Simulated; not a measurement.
Task: Volume from PBE minus that from PBEsol (% of the latter), each on its own relaxed cell (plane waves, PAW; no spin–orbit coupling, no Hubbard U), over 22 phases of the class «nitrides»: what sign and size do you expect?

Result: Mean 2.8 %, median 3.1 %, mean absolute 2.8 %; eight in ten lie between 1.7 and 3.9 %, and 100 % are above zero.

Some cases that may be named, with their rank among the 22 from the lowest: Si3N4, P6_3/m (Si on 6h, N on 2d, N on 6h) 1.6 % (rank 1); AlBN2, chalcopyrite 1.7 % (rank 3); HfScTaN3, P3m1 (Pearson symbol hP6) 3.0 % (rank 11); HfN, rock salt 3.1 % (rank 12); ZnSnN2, R-3m (Zn on 3a, Sn on 3b, N on 6c) 4.0 % (rank 21); CdSnN2, R-3m (Cd on 3a, Sn on 3b, N on 6c) 4.2 % (rank 22).

The phases are those computed here (of each formula those with measured values and the lowest at some level), not a balanced benchmark, and neither functional is the truth. Pairs that end in unlike spin orders or unlike minima (c/a over 6 % apart, 30 % for weakly bound crystals), magnets with 4f shells, solids of gases and phases set aside for tests are left out.

2 of the phases carry moments, in the orders computed and without U.

Typed or built starts, not in the databases checked: AlBN2, chalcopyrite; HfScTaN3, P3m1 (Pearson symbol hP6); ZnSnN2, R-3m (Zn on 3a, Sn on 3b, N on 6c); CdSnN2, R-3m (Cd on 3a, Sn on 3b, N on 6c). Unstable at this level: ZnSnN2, R-3m (Zn on 3a, Sn on 3b, N on 6c) with PBEsol. All cells were relaxed under the symmetry of their starts (and spin orders); stability against distortions was not tested throughout. Named crystals with no word on spin ran without spin polarisation. Scalar-relativistic: spin–orbit coupling is off unless named, which matters more the heavier the elements.

Potentials: the earlier of the program's two PAW sets. The files were generated under PBE; for other functionals the program regenerates the frozen cores, and for LDA and PBEsol the local potential too.

The program is a plane-wave DFT code.
